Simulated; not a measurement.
Put Al₃Pt in P6/mmm (No. 191): Al on 2c and 1b; Pt on 1a.

The calculation used DFT PBE, scalar-relativistic, plane waves, PAW. Cutoff 420 eV, Γ-centred mesh, Gaussian smearing, no spin polarisation.

Formation energies are uncorrected and refer to the elements' standard structures at the same level.

Question: Give the relaxed lattice parameters and positions.

Answer:

Space group P6/mmm (No. 191). a = 4.471 Å, b = 4.471 Å, c = 4.855 Å, α = 90.00°, β = 90.00°, γ = 120.00°
| atom | site | symmetry | x | y | z |
| --- | --- | --- | --- | --- | --- |
| Al | 2c | -6m2 | 0.3333 | 0.6667 | 0.0000 |
| Al | 1b | 6/mmm | 0.0000 | 0.0000 | 0.5000 |
| Pt | 1a | 6/mmm | 0.0000 | 0.0000 | 0.0000 |

It has the Li3N type. Around Al on a site of symmetry -6m2 lie 3 Pt at 2.58 Å and 3 Al at 2.58 Å; Al on a site of symmetry 6/mmm has 2 Pt at 2.43 Å; around Pt lie 2 Al at 2.43 Å and 6 Al at 2.58 Å. Another local minimum with the same sites may exist.

Question: Where does its energy lie, and is it a metal?

Answer: The energy over the elements is −0.31 eV/atom and the gap on the 12×12×10 mesh of the 4-atom cell is 0 eV (a metal).

The last run used Gaussian smearing of 0.10 eV. These runs have no spin–orbit coupling, which can matter for Pt. A structure relaxed within its symmetry needn't be a true minimum. Another cell of Al3Pt relaxed alike, in Pm-3m, lies 141 meV/atom lower, so this cell isn't the stable form at this level.

Wall-clock times with 4 atoms in the input, where recorded: PBE single point, 3.4 s; PBE cell relaxation (3 runs), 39 s to 3.3 min each. They ran on one thread of Intel Xeon at 2.5 GHz (Skylake/Cascade Lake). Launch command: `dft run input.yaml --threads 1 --pin off --max-ram 2560MiB --backend cpu --events-out ev --progress --plain --runs-dir out`. The times give a sense of scale, and aren't a controlled comparison. The hosts were shared, and the program was a development build.
